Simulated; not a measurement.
**How far is this YAuS3 from the hull?**

These are results of DFT PBE, scalar-relativistic, plane waves, PAW, not measurements. All cells share a 420 eV cutoff and Γ-centred k meshes spaced at most about 0.3 Å⁻¹ (about 0.25 or finer for metals, 2π included). No spin polarisation.

The zero of energy is the elements' standard structures at the same level; no fitted shifts are applied.

All energies are static (0 K, no zero-point motion). These runs have no spin–orbit coupling, which can matter for Au. The reference form of S is held partly by dispersion forces, which this level lacks.

The competitors are the elements and 12 reference phases of this chemical system (from databases or known types, among them Au2S, AuS, Y2Au, Y2S3, Y3Au2, Y3Au4, Y5S7, YAu), relaxed at the same level; other known phases may be missing.

The candidate was reached from: perovskite family, tilts a-a-a-.

```cif
data_structure
_symmetry_space_group_name_H-M 'P 1'
_symmetry_Int_Tables_number 1
_cell_length_a 6.1631
_cell_length_b 6.1631
_cell_length_c 6.1631
_cell_angle_alpha 71.735
_cell_angle_beta 71.735
_cell_angle_gamma 71.735
_cell_volume 205.00
loop_
_atom_site_label
_atom_site_type_symbol
_atom_site_fract_x
_atom_site_fract_y
_atom_site_fract_z
_atom_site_occupancy
Y1 Y 0.75000 0.75000 0.75000 1
Y2 Y 0.25000 0.25000 0.25000 1
S1 S 0.86868 0.25000 0.63132 1
S2 S 0.63132 0.86868 0.25000 1
S3 S 0.25000 0.63132 0.86868 1
S4 S 0.13132 0.75000 0.36868 1
S5 S 0.36868 0.13132 0.75000 1
S6 S 0.75000 0.36868 0.13132 1
Au1 Au 0.50000 0.50000 0.50000 1
Au2 Au 0.00000 0.00000 0.00000 1
```

Question: Into what would it decompose?

Answer: Its formation energy is -0.803 eV/atom. The lowest competing mixture at this composition is this:

```json
{"phase": "S", "space group": "-", "source": "element", "share of atoms": "0.2000", "ΔE_f (eV/atom)": "-0.0011"}
{"phase": "Au2S", "space group": "Pn-3m (No. 224)", "source": "Materials Project", "share of atoms": "0.3000", "ΔE_f (eV/atom)": "-0.095"}
{"phase": "Y2S3", "space group": "P2_1/m (No. 11)", "source": "Materials Project", "share of atoms": "0.5000", "ΔE_f (eV/atom)": "-2.113"}
```

The lowest database cell of S (-0.0011) lies slightly below the reference, hence the non-zero entry.

The mixture lies at -1.085 eV/atom, and the candidate lies 0.28 eV/atom above it. The candidate matches no cell in the subsets of the Crystallography Open Database and the Materials Project at hand. A phase this far over the hull is unlikely to be made.
